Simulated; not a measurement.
Tb:
```yaml
crystal:
  lattice:
    - [3.50933, 0.00000, 0.00000]
    - [-1.75467, 3.03917, 0.00000]
    - [0.00000, 0.00000, 5.62909]
  atoms:
    - { symbol: Tb, position: [0.33333, 0.66667, 0.50000], spin: 6.0 }
    - { symbol: Tb, position: [0.66667, 0.33333, 0.00000], spin: -6.0 }
```

Relaxed with PBE+D3(BJ). Special points in fractions of this cell's reciprocal vectors: Γ (0.000, 0.000, 0.000); M (0.500, 0.000, 0.000); K (0.333, 0.333, 0.000); A (0.000, 0.000, 0.500); L (0.500, 0.000, 0.500); H (0.333, 0.333, 0.500).

### Question
List the band energies nearest the Fermi level at these points for PBE+D3(BJ) (plane waves, PAW).

### Answer
In eV from the Fermi level; about four levels below and three above (degenerate sets whole), none deeper than 8.9 eV; points with the same levels are listed once.

| k | below | above |
|---|---|---|
| Γ ↑ | -3.67 -2.04 -0.15 -0.14 | 0.26 0.26 0.67 0.67 |
| M ↑ | -1.73 -1.26 -0.98 -0.01 | 0.06 0.27 0.39 |
| K ↑ | -0.44 -0.17 -0.08 -0.01 | 0.13 0.24 0.42 |
| A ↑ | -3.39 -2.99 -0.27 -0.15 | 0.29 0.29 0.71 0.71 |
| L ↑ | -3.62 -1.91 -1.75 -0.32 | 0.07 0.14 0.33 |
| H ↑ | -0.43 -0.42 -0.19 -0.11 | 0.13 0.55 0.61 |

Space group P6_3/mmc (hcp (Mg type)). The PBE+D3(BJ) relaxation kept the symmetry of its start, as lowered by the spin order. Magnetic state: antiferromagnetic, chosen from 5 collinear starts compared on coarse meshes (ties went to the first, and starts can fall back to one state), not a proven ground state. Textbook magnetic order: helical, then ferromagnetic on cooling. The 4f shell is in the valence, and the state reached may lie above the lowest one. Other orbital occupations within this spin state were not tried. No Hubbard U is applied. The pairwise dispersion correction was not fitted to metals. Point labels and valley counts follow the cell and symmetry of the run, lower than the named group. Spin–orbit coupling is left out wherever it is not named.

Potentials: the later of the program's two PAW sets.
